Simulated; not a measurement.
Crystals of one structure type (zinc blende) and one family of elements, relaxed and computed with LDA (plane waves, PAW).

| crystal | V (Å³/atom) | highest Γ mode, no LO–TO term (cm⁻¹) |
|---|---|---|
| BN | 5.73 | 1067 |
| GaN | 11.05 | 553 |
| BP | 11.32 | 821 |
| AlP | 20.06 | 440 |
| GaAs | 21.98 | 269 |
| AlAs | 22.29 | ? |
| InP | 24.72 | 304 |

Question: Fit a straight line to ln ω against ln V and predict the withheld value.

Answer: Least squares on the 6 shown rows: ln ω = -0.91 × ln V + (8.640), with a scatter of 19.4 %. For AlAs this gives 335. The run itself gave 358, a miss of 6.4 % of that.

All cells were relaxed under the symmetry of their starts (and spin orders); stability against distortions was not tested throughout. Spin–orbit coupling is left out wherever it is not named.

Potentials: the earlier of the program's two PAW sets. The files were generated under PBE; for other functionals the program regenerates the frozen cores, and for LDA and PBEsol the local potential too.
